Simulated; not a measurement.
Problem. SnF4 in space group I4/mmm (No. 139; Sn on 2a, F on 4e, F on 4c) is relaxed with the unnamed program at the PBE level (PAW). What lattice parameters of the conventional cell result?

Solution. a = 4.161 Å, c = 8.779 Å.

Problem. Give the free coordinates with the occupied sites.

Solution. In one choice of origin and axes:

```
atom  site  symmetry       x       y       z
----  ----  --------  ------  ------  ------
Sn      2a     4/mmm  0.0000  0.0000  0.0000
F       4e       4mm  0.0000  0.0000  0.2163
F       4c      mmm.  0.0000  0.5000  0.0000
```

Problem. Is it a metal or does it have a gap at this level?

Solution. A gap of 3.25 eV, indirect.

The workflow started from an entry of the Crystallography Open Database (COD). Whether it is the stable phase at ambient conditions was not checked. The PBE relaxation kept the symmetry of its start; its stability against distortions is not shown here. The volume lies over 15 % above that of the usual cell of this phase: another minimum, or an error of the functional. A crystal of weakly bound layers computed without a dispersion correction: the cell and the soft elastic constants depend strongly on that. Scalar-relativistic: spin–orbit coupling is off unless named, which matters more the heavier the elements.

Potentials: the later of the program's two PAW sets.
